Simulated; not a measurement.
Na (hcp (Mg type), P6_3/mmc) is relaxed with LDA in a plane-wave PAW code. What lattice parameters of the conventional cell result?

a = 3.594 Å, c = 5.964 Å.

The workflow started from a Materials Project entry (that database holds measured and hypothetical structures alike); the Crystallography Open Database files this formula in space group No. 194, but the cells were not matched. It is not the phase usual at ambient conditions (space group No. 229). Symmetry was held in the LDA relaxation; whether a distortion lowers the energy is not shown. Axis ratios of metals converge slowly with the k-mesh, so a and c are less sure than the volume.

Potentials: the later of the program's two PAW sets.
